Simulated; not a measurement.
Sc2F2N:
```xyz
5
Lattice="3.1962 0.0000 0.0000 -1.5981 2.7680 0.0000 0.0000 0.0000 36.0000" Properties=species:S:1:pos:R:3 pbc="T T F"
F      0.0000     1.8453    15.5832
Sc     1.5981     0.9227    16.7765
N      0.0000     0.0000    18.0000
Sc     0.0000     1.8453    19.2235
F      1.5981     0.9227    20.4168
```
The layer is periodic in x and y and isolated along z.

Relaxed with PBE. Special points in fractions of this cell's reciprocal vectors: Γ (0.000, 0.000, 0.000); M (0.500, 0.000, 0.000); K (0.333, 0.333, 0.000).

Task: List the band energies nearest the Fermi level at these points for the unnamed program at the PBE level (PAW).

Result: In eV from the Fermi level; about four levels below and three above (degenerate sets whole), none deeper than 8.9 eV; points with the same levels are listed once.

```csv
k,below,above
Γ,-7.01 -7.01 -4.51 -3.59 -3.59,0.87 0.87 1.05
M,-5.23 -4.27 -3.92 -0.93,2.01 2.63 2.76
K,-7.04 -7.04 -4.93 -4.93 -4.33,1.12 1.48 1.48
```

Space group P-3m1 (M2XT2 MXene (fcc sites)-type). The layer was typed in or built on a layer type; whether it exists free-standing was not checked. The cell was relaxed with PBE under the symmetry of its start; its stability against distortions is not shown here. The workflow began spin-polarised and lost its moments.

Potentials: the later of the program's two PAW sets.
